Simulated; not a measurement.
Rigid (001) slab of Li3Au, space group I4/mmm (No. 139):

```xyz
8
Lattice="4.2758 0.0000 0.0000 0.0000 4.2758 0.0000 0.0000 0.0000 22.1252" Properties=species:S:1:pos:R:3 pbc="T T T"
Li    2.1379    0.0000    8.5000
Li    0.0000    2.1379    8.5000
Li    0.0000    0.0000   10.2084
Au    2.1379    2.1379   10.2084
Li    0.0000    2.1379   11.9140
Li    2.1379    0.0000   11.9140
Li    2.1379    2.1379   13.9132
Au    0.0000    0.0000   13.4363
```

The calculation used DFT PBE, scalar-relativistic, plane waves, PAW. Settings: cutoff 420 eV, Γ-centred mesh 7×7×1 on the computed 9-atom cell, Gaussian smearing of 0.10 eV; no spin polarisation. A dipole correction removes the field between periodic images along c.

An adatom of F is held over the places (i/4, j/4) of the 1×1 surface cell, counted from the highest atom (Li), and only its height relaxes; one adatom per 18.3 Å².

**Question.** What is the energy landscape, counted from the lowest point of this grid?

**Answer.** Energies in eV:

```
i j=0   j=1   j=2   j=3
0  0.91  0.22  0.00  0.22
1  0.22  0.08  0.65  0.08
2  0.00  0.65  0.97  0.65
3  0.22  0.08  0.65  0.08
```

Heights over the highest slab atom in Å:

```csv
i,j=0,j=1,j=2,j=3
0,1.56,1.15,0.75,1.15
1,1.15,1.06,1.33,1.06
2,0.75,1.33,1.58,1.33
3,1.15,1.06,1.33,1.06
```

Spin–orbit coupling is left out, which can shift energies with elements as heavy as these. Spin polarisation was left out, and a magnetic state may lie lower.

Wall-clock times, where recorded: PBE relaxation (7 runs, 8 to 9 atoms), 29 s to 2 min each on one thread (processor not recorded); PBE cell relaxation (4 atoms), 1.8 min on one thread of Arm Neoverse V1. Launch command: `dft run input.yaml --threads 1 --pin off --max-ram 3072MiB --backend cpu --events-out ev --progress --plain --runs-dir out`. Each time covers all that its run computed. Some hosts were shared with other jobs. The program was a development build.
